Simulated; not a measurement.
B2SbAs, ordered on the zincblende lattice (R3m) with 4 atoms a cell, relaxed with r2SCAN, was run in a PAW code under altered settings. All numbers are computed, without spin polarisation but where a row says otherwise.

```
As Sb B
1.0
     1.77745    1.02621    5.81207
    -1.77745    1.02621    5.81207
     0.00000   -2.05242    5.81207
As Sb B
1 1 2
Direct
  0.00133 0.00133 0.00133
  0.49926 0.49926 0.49926
  0.62999 0.62999 0.62999
  0.11942 0.11942 0.11942
```

The base run's other keys:
```yaml
kpoints:
  mp_grid: { grid: [4, 4, 4] }
hamiltonian:
  xc: hse06
scf:
  occupations: { method: fixed }
  n_extra_bands: 5
```

It takes 17 iterations with 1219 plane waves at 420 eV and 13 k points, and leaves a mean stress of -1.18 GPa. The gap over this mesh is 1.388 eV. It ran on 4 threads of Arm Neoverse N1, with other jobs on the host.

Outcomes, with energy and stress as changes against the base:
```
                                    setting    outcome  ΔF (meV/atom)  Δ mean stress (GPa)  gap on the mesh (eV)  iterations  wall time
  PBE hybrid, exx coeff 0.35, omega 0.3 1/Å  converged              –                 -0.7                 1.389          21       32 s
PBE hybrid, exx coeff 0.3, omega 0.2078 1/Å  converged              –                 -0.6                 1.508          17       27 s
  PBE hybrid, exx coeff -0.2, omega 0.1 1/Å    refused              –                    –                     –           –     0.04 s
           scf.mixing.preconditioner: resta  converged            0.0                  0.0                 1.388          15       27 s
```
A dash marks a value that wasn't obtained or can't be compared. Stress is positive in compression. The base took 28 s.

- PBE hybrid, exx coeff 0.35, omega 0.3 1/Å. That is 35 % exact exchange, screened with ω = 0.3 1/Å, against HSE06's 25 % screened at 0.208 1/Å. The mean stress moves by -0.7 GPa and the gap on the mesh by +0.002 eV (to 1.389). Totals of different functionals aren't comparable.
- PBE hybrid, exx coeff 0.3, omega 0.2078 1/Å. That is 30 % exact exchange, screened with ω = 0.2078 1/Å, against HSE06's 25 % screened at 0.208 1/Å. The mean stress moves by -0.6 GPa and the gap on the mesh by +0.121 eV (to 1.508). Totals of different functionals aren't comparable.
- PBE hybrid, exx coeff -0.2, omega 0.1 1/Å. It is rejected at once. Error: invalid value for `hamiltonian.xc.exx.coeff`: must be finite and in (0, 1]; got -0.2

Within 1 meV an atom, 0.1 GPa and 0.005 eV of the base stay: scf.mixing.preconditioner: resta.

No spin-orbit coupling is included; it can move band edges with weight on the heavy atoms by tenths of an eV.

The stress of a hybrid is loosely converged in these runs.

The meshes of the hybrids are coarse, so their gaps aren't converged to the digits shown.
